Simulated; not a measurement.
AlInSb2 (P-4m2) from a database of computed structures (r2SCAN geometry), in the program:

```cif
data_structure
_symmetry_space_group_name_H-M 'P 1'
_symmetry_Int_Tables_number 1
_cell_length_a 4.4979
_cell_length_b 4.4979
_cell_length_c 6.3585
_cell_angle_alpha 90.000
_cell_angle_beta 90.000
_cell_angle_gamma 90.000
_cell_volume 128.64
loop_
_atom_site_label
_atom_site_type_symbol
_atom_site_fract_x
_atom_site_fract_y
_atom_site_fract_z
_atom_site_occupancy
Al1 Al 0.00000 0.00000 0.00000 1
In1 In 0.50000 0.50000 0.50000 1
Sb1 Sb 0.00000 0.50000 0.23303 1
Sb2 Sb 0.50000 0.00000 0.76697 1
```

G0W0@r2SCAN with 483 empty bands, a screening cutoff of 140 eV and a 4×4×2 mesh (PAW, contour deformation) gives 1.257 eV over the mesh points, from an r2SCAN gap of 0.945 eV; it sums over 506 bands with 489 plane waves in the screening and a wave cutoff of 500 eV. No extrapolation in bands, cutoff or mesh was made for G0W0. No spin polarisation and no zero-point or thermal motion.

(1) Estimate the gap with empty bands 888, screening cutoff 210 eV.

(2) Another run gave a Kohn-Sham gap of 0.945 eV and a G0W0 gap of 1.286 eV, summing over 232 bands with 221 plane waves in the screening and a wave cutoff of 500 eV. What was changed?

(3) Estimate the gap with starting point HSE06, with them a wave cutoff of 420 eV.

(4) Another run gave a Kohn-Sham gap of 0.945 eV and a G0W0 gap of 1.347 eV, summing over 506 bands with 489 plane waves in the screening and a wave cutoff of 500 eV. What was changed?

Results:

(1) 1.234 eV (-0.023 eV), from a Kohn-Sham gap of 0.945 eV.

(2) Empty bands 209, screening cutoff 80 eV. The counts of bands and plane waves show that both rose or fell; the cutoff follows only within a few eV.

(3) 1.390 eV (+0.133 eV), from a Kohn-Sham gap of 1.193 eV.

(4) Frequency model Godby-Needs pole. Only the quasiparticle gap differs.

Spin-orbit coupling is left out, which matters wherever the heavy atoms make up the band edges.

With a shallow d shell on the cation, G0W0 converges slowly in bands and cutoff, so these values are in doubt.

Run times: 5 timed runs behind this (inputs of 4 atoms) took 60 s to 18 min of wall time each (median 5.1 min), on 2 threads of Intel Xeon Platinum 8375C (Ice Lake). Launch command: `dft run input.yaml --threads 2 --pin off --max-ram 3686MiB --backend cpu --events-out ev --progress --plain --runs-dir out`. The hosts were shared, and the program was a development build.
